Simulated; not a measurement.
MoSe2:
```
MoSe2
1.0
    3.30775     0.00000     0.00000
   -1.65388     2.86460     0.00000
    0.00000     0.00000    13.16815
Mo Se
2 4
Direct
  0.33333   0.66667   0.25000
  0.66667   0.33333   0.75000
  0.33333   0.66667   0.62429
  0.66667   0.33333   0.12429
  0.66667   0.33333   0.37571
  0.33333   0.66667   0.87571
```

DFT-r²SCAN+D4 with PAW potentials gives a gap of 1.03 eV without spin–orbit coupling, maximum at Γ, minimum on the K–Γ line, 45 % of the way from K.

**Question.** What happens when spin–orbit coupling is switched on?

**Answer.** The gap shrinks by 0.01 eV, to 1.02 eV; maximum at Γ, minimum on the K–Γ line, 45 % of the way from K.

Space group P6_3/mmc. The r²SCAN+D4 relaxation kept the symmetry of its start; of distortions, only those at the zone centre were tested. The run is not spin-polarised.

Potentials: the later of the program's two PAW sets.
